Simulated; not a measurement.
C:
```cif
data_C16
_chemical_formula_sum 'C16'
_space_group_name_H-M_alt 'C2/c'
_space_group_IT_number 15
_space_group_name_Hall '-C 2yc'
_cell_length_a 4.61089
_cell_length_b 9.14818
_cell_length_c 3.59761
_cell_angle_alpha 90.000
_cell_angle_beta 115.583
_cell_angle_gamma 90.000
loop_
_atom_site_label
_atom_site_type_symbol
_atom_site_symmetry_multiplicity
_atom_site_Wyckoff_symbol
_atom_site_fract_x
_atom_site_fract_y
_atom_site_fract_z
_atom_site_occupancy
C1 C 8 f 0.01952 0.19564 0.05150 1
C2 C 8 f 0.23793 0.33131 0.12131 1
```
(The calculation used a cell of 8 atoms; values per cell refer to that cell.)

Relaxed at zero pressure with PBEsol in a plane-wave PAW code.

**Question.** The volume is lowered by 6 % and shape and atoms relax at that volume. What pressure results, and how do the axes share the change?

**Answer.** 1.4 GPa; a -0.3 %, b -5.6 %, c -0.1 %; the energy rises by 2 meV/atom. The structure consists of carbon layers stacked along b, and the squeeze mostly closes the gap between them. PBEsol has no dispersion correction, so the layer spacing and this pressure are unreliable.

**Question.** The gap sampled on the k-mesh is 0.19 eV before. And after?

**Answer.** 0.14 eV.

**Question.** Give the new structure.

**Answer.** 
Space group C2/c (No. 15); a = 4.597 Å, b = 8.639 Å, c = 3.594 Å, α = 90.00°, β = 115.63°, γ = 90.00°

| atom | site | symmetry | x | y | z |
|---|---|---|---|---|---|
| C | 8f | 1 | 0.0193 | 0.1923 | 0.0514 |
| C | 8f | 1 | 0.2371 | 0.3361 | 0.1208 |

The phase is kept; no other phase was compared at this pressure.

The start of the workflow was typed in or built on a structure type; neither database checked (COD, Materials Project) lists it. It is not the phase usual at ambient conditions (space group No. 194, 227). The cell was relaxed with PBEsol under the symmetry of its start. At this level the phase is mechanically unstable. The volume moved by 100 % from the start of the relaxation.

Potentials: the earlier of the program's two PAW sets. The files were generated under PBE; for other functionals the program regenerates the frozen cores, and for LDA and PBEsol the local potential too.
